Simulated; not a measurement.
K3AuO (anti-perovskite)

```
CELL_PARAMETERS angstrom
      5.22439     0.00000     0.00000
      0.00000     5.22439     0.00000
      0.00000     0.00000     5.22439
ATOMIC_POSITIONS crystal
  K  0.00000 0.50000 0.50000
  K  0.50000 0.00000 0.50000
  K  0.50000 0.50000 0.00000
  Au 0.00000 0.00000 0.00000
  O  0.50000 0.50000 0.50000
```

This relaxed cell (volume V₀) is scaled evenly in all directions, its shape held. Symmetry pins the atoms to their sites.

Method: r2SCAN (plane waves to 500 eV, PAW, scalar-relativistic). k mesh 7×7×7 (Γ-centred), Fermi-Dirac smearing 0.05 eV. The energy includes the smearing's −TS. Stress and pressure are positive under compression. K3AuO is run without spin polarisation and with no Hubbard U. K3AuO was relaxed with its symmetry unable to fall. Spin-orbit coupling is left out, though Au is heavy. ΔE is measured from the relaxed starting cell.

```json
[
 {"V (Å³/atom)": "25.667", "ΔE (meV/atom)": "23.4"},
 {"V (Å³/atom)": "26.143", "ΔE (meV/atom)": "withheld"},
 {"V (Å³/atom)": "26.618", "ΔE (meV/atom)": "9.7"},
 {"V (Å³/atom)": "27.093", "ΔE (meV/atom)": "5.3"},
 {"V (Å³/atom)": "27.569", "ΔE (meV/atom)": "2.2"},
 {"V (Å³/atom)": "28.044", "ΔE (meV/atom)": "0.5"},
 {"V (Å³/atom)": "28.519", "ΔE (meV/atom)": "0.0"},
 {"V (Å³/atom)": "28.995", "ΔE (meV/atom)": "0.5"},
 {"V (Å³/atom)": "29.470", "ΔE (meV/atom)": "2.1"},
 {"V (Å³/atom)": "29.945", "ΔE (meV/atom)": "4.5"},
 {"V (Å³/atom)": "30.421", "ΔE (meV/atom)": "7.8"},
 {"V (Å³/atom)": "30.896", "ΔE (meV/atom)": "11.7"},
 {"V (Å³/atom)": "31.371", "ΔE (meV/atom)": "16.4"}
]
```

### Question
Fit a third-order Birch-Murnaghan form (E₀, V₀, B₀, B₀′ free) to the given rows and predict ΔE at V = 26.143.

### Answer
Least squares on the 12 given rows: ΔE = E₀ + (9V₀B₀/16)·y²·[2 + (B₀′ − 4)y], y = (V₀/V)^(2/3) − 1, with V₀ = 28.508 Å³/atom, B₀ = 21.83 GPa (160.2 GPa = 1 eV/Å³; the term in eV is multiplied by 1000), B₀′ = 4.54, E₀ = -0.01 meV/atom; root-mean-square residual 0.03 meV/atom. At 26.143 the fit gives 15.7 meV/atom; the calculation gives 15.7 meV/atom, the same to the digits shown. For the pressure the fit gives 2.30 GPa against the computed 2.30 GPa.

(Under strain, the slope of the energy per volume gives the stress and its curvature an elastic modulus.)
